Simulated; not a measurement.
GaAs:
```
CELL_PARAMETERS angstrom
      6.92705     0.00000     0.00000
      0.00000     6.92705     0.00000
      0.00000     0.00000     6.92705
ATOMIC_POSITIONS crystal
  Ga 0.34205 0.34205 0.34205
  Ga 0.65795 0.65795 0.65795
  Ga 0.15795 0.65795 0.84205
  Ga 0.84205 0.34205 0.15795
  Ga 0.84205 0.15795 0.65795
  Ga 0.15795 0.84205 0.34205
  Ga 0.65795 0.84205 0.15795
  Ga 0.34205 0.15795 0.84205
  As 0.13997 0.13997 0.13997
  As 0.86003 0.86003 0.86003
  As 0.36003 0.86003 0.63997
  As 0.63997 0.13997 0.36003
  As 0.63997 0.36003 0.86003
  As 0.36003 0.63997 0.13997
  As 0.86003 0.63997 0.36003
  As 0.13997 0.36003 0.63997
```

Relaxed with PBEsol. Special points in fractions of this cell's reciprocal vectors: Γ (0.000, 0.000, 0.000); X (0.000, 0.500, 0.000); M (0.500, 0.500, 0.000); R (0.500, 0.500, 0.500); X1 (0.500, 0.000, 0.000).

Problem. List the band energies nearest the Fermi level at these points for PBEsol in a plane-wave PAW code.

Solution. In eV from the Fermi level; about four levels below and three above (degenerate sets whole), none deeper than 8.9 eV; points with the same levels are listed once.

| k | below | above |
|---|---|---|
| Γ | -0.50 -0.01 -0.01 -0.01 | 1.65 2.09 2.09 2.09 |
| X | -1.36 -1.36 -0.80 -0.80 | 0.10 0.10 1.41 1.41 |
| M | -1.34 -1.34 -1.34 -1.34 | 0.79 0.79 0.79 0.79 |
| R | -2.45 -2.45 -2.45 -2.45 | 1.86 1.86 1.86 1.86 |

Space group Pa-3. The first step of the workflow began from a Materials Project structure, measured or hypothetical; the Crystallography Open Database copy checked does not list it. It is not the phase usual at ambient conditions (space group No. 216). The PBEsol relaxation kept the symmetry of its start; whether a distortion lowers the energy is not shown. The Fermi level of a semimetal is unsure by some 0.05 eV on such meshes. Scalar-relativistic: spin–orbit coupling is off unless named, which matters more the heavier the elements.

Potentials: the later of the program's two PAW sets.
